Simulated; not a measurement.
The cell whose phonons are given is a generated cell of NbP: the first start was made by placing the elements on the sites of a structure type, and the end was not matched to a known phase here, so it may be hypothetical.

Phonons of a relaxed structure of NbP by density-functional perturbation theory (low response-accuracy setting, no LO–TO term) at Γ and zone-boundary points with q components 0 or ½ of the primitive reciprocal vectors. These are r2SCAN (plane waves to 500 eV, PAW, scalar-relativistic) values and carry that method's errors. Γ-centred k-mesh 12×12×12, Fermi–Dirac smearing 0.05 eV. The values are rounded to 5 cm⁻¹; in metals and narrow-gap cells they move by 10 % and more with mesh and smearing.

```
NbP
1.0
    3.10771     0.00000     0.00000
    0.00000     3.10771     0.00000
    0.00000     0.00000     3.10771
P Nb
1 1
Direct
  0.00000   0.00000   0.00000
  0.50000   0.50000   0.50000
```

Space group Pm-3m (No. 221), CsCl type.

```
q            wavenumbers (cm⁻¹; i marks imaginary)
-----------  -------------------------------------
Γ                                 0 (×3), 185 (×3)
X (½, 0, 0)           110 (×2), 210, 225 (×2), 300
M (½, ½, 0)            65, 155, 160 (×2), 195 (×2)
R (½, ½, ½)                     135 (×3), 295 (×3)
```

No instability shows at these points (nothing beyond 15i cm⁻¹, the threshold used here). Other wavevectors were not sampled, so this does not prove stability.

No spin polarisation in the result.
